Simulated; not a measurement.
Fe$_{2}$OTe$_{2}$:
```
CELL_PARAMETERS angstrom
      3.86511     0.00000     0.00000
      0.00000     3.86511     0.00000
      0.00000     0.00000    34.00000
ATOMIC_POSITIONS crystal
  O  0.00000 0.00000 0.50000
  Fe 0.50000 0.00000 0.50000
  Fe 0.00000 0.50000 0.50000
  Te 0.50000 0.50000 0.55594
  Te 0.50000 0.50000 0.44406
```
The run is spin-polarised.
Free-standing layer in the xy plane with vacuum along z and no interaction between images.

Relaxed with PBE.

Task: All from PBE in a plane-wave PAW code, unless another level is named. Give the magnetic order.

Result: ferromagnetic.

Task: Give the net moment.

Result: 1.03 μB per atom.

Space group P4/mmm (V2Se2O-type). The layer was typed in or built on a layer type; whether it exists free-standing was not checked. The PBE relaxation kept the symmetry of its start; whether a distortion lowers the energy is not shown. The final state is ferromagnetic, chosen from 5 collinear starts compared on coarse meshes (ties went to the first, and starts can fall back to one state), not a proven ground state. No Hubbard U is applied. Spin–orbit coupling is left out wherever it is not named.

Potentials: the later of the program's two PAW sets.
